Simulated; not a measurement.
## Calculated with an electronic-structure code: Zr2Cd, settings compared

input.yaml:

```yaml
crystal:
  lattice:
    - [0.0, 3.380532, 3.380532]
    - [3.380532, 0.0, 3.380532]
    - [3.380532, 3.380532, 0.0]
  atoms:
    - { symbol: Cd, position: [0.0, 0.0, 0.0] }
    - { symbol: Zr, position: [0.25, 0.25, 0.25] }
    - { symbol: Zr, position: [0.75, 0.75, 0.75] }
  symmetry: { tolerance: 0.0003 }
kpoints:
  mp_grid: { grid: [5, 5, 5], shift: [0, 0, 0] }
magnetization:
  spin_polarized: false
scf:
  occupations: { method: fermi_dirac }
hamiltonian:
  pseudopotentials: { kind: paw }
  xc: pbe
basis:
  ecutwfc: 420
output:
  forces: true
  stress: true
  eigenvalues: true
```

Run with:

```bash
dft run input.yaml --threads 1 --pin off --max-ram 2560MiB --backend cpu --events-out ev --progress --plain --runs-dir out
```

Origin of the cell: a known structure type with other elements, at an estimated volume, so it need not be a known compound.

The smearing width isn't typed, so it takes its default of 0.1 eV.

Output of this run (shortened):

```
SCF iter   1: F=—  HF=-16620.749850 eV  Δρ=2.54e-3  dr2=9.07e-3
SCF iter   2: F=—  HF=-16620.750008 eV  Δρ=1.74e-3  dr2=4.90e-3
SCF iter   3: F=—  HF=-16620.749389 eV  Δρ=4.58e-4  dr2=4.84e-4
SCF iter   4: F=—  HF=-16620.749238 eV  Δρ=1.97e-4  dr2=3.35e-5
SCF iter   5: F=—  HF=-16620.749261 eV  Δρ=5.47e-5  dr2=2.24e-6
SCF iter   6: F=-16620.749263 eV  HF=-16620.749263 eV  Δρ=1.15e-5  dr2=7.97e-8
SCF 1 converged in 6 iterations: F = -16620.749263 eV  dr2 = 7.97e-8
SCF converged after 6 iterations
Free energy (F): -16620.749263 eV
Harris-Foulkes:  -16620.749263 eV  (|F-HF|=5.26e-8)
Internal energy: -16620.602729 eV  (E = F + TS)
E sigma→0 (E₀):  -16620.675996 eV
Entropy (-TS):   -0.146534 eV (-48.845 meV/atom)
Fermi energy:    11.868150 eV
--- Per-component energies (eV) ---
  E_band       = -689.372798
  E_kinetic    = 1165.968851
  E_local      = -5206.418332  (includes V_loc(G=0)·N_el)
  E_nonlocal   = 190.920818
  E_hartree    = 2228.051189
  E_xc         = -499.096915
  E_vxc        = -602.315780  (∫ρ·V_xc dr)
  E_paw        = -9986.911374  (= ΣΔE_a)
  E_vpaw       = -693.623418  (= ΣTr[D̂ρ^β])
  E_aug_tail   = 0.000060  (compensation charges beyond the density's cutoff)
  E_ewald      = -4513.117027
  E_smearing   = -0.146534  (= −TS)
  Σ components = -16620.749263   (vs F -16620.749263, Δ=0.00e0)
--- Forces (eV/Å), atoms counted from 1 ---
  atom   1  Cd    -0.000000     0.000000     0.000000
  atom   2  Zr    -0.000000     0.000000    -0.000000
  atom   3  Zr     0.000000     0.000000    -0.000000
  max |Σ_I F_I| component: 3.70e-17 eV/Å
--- Stress (GPa, compression-positive) ---
       -0.534694      -0.000000       0.000000
        0.000000      -0.534694      -0.000000
       -0.000000      -0.000000      -0.534694
  P = ⅓ Tr σ = -0.5347 GPa (-5.347 kbar)
```

The same input was run again with these changes:

1. `scf.lower_state_search` default → standard; `scf.initial_density.chi_scale` default → 0.3
2. `hamiltonian.pseudopotentials` { kind: paw } → { kind: nc, accuracy: standard }; `hamiltonian.xc` pbe → r2scan
3. `accuracy` default → low
4. `basis.ecutwfc` 420 → "400 K"; `scf.max_iter` default → 75

```tsv
run	end	SCF iterations	P (GPa)	max force component (eV/Å)	moment (μB)	ΔE(σ→0) (meV/atom)
base	converged	6	-0.53	0.000	–	0
1	converged	9	-0.53	0.000	–	0.00
2	converged	9	-2.03	0.000	–	–
3	converged	6	-0.53	0.000	–	0.00
4	input refused	0	–	–	–	–
```

Energies are compared only where functional, datasets, charge and starting cell are the same.

Caveats of the base run: no moments, though an odd count or open d shells may carry them; the k mesh is coarse if the cell is a metal.

Run 2: the cutoff lies below the datasets' advice; the norm-conserving files were made for PBE, not for this functional.

Time of the base run: 1.6 s on 1 thread of Arm Neoverse V1, with other jobs on the host, peak memory 0.32 GiB, from the program's own first density.
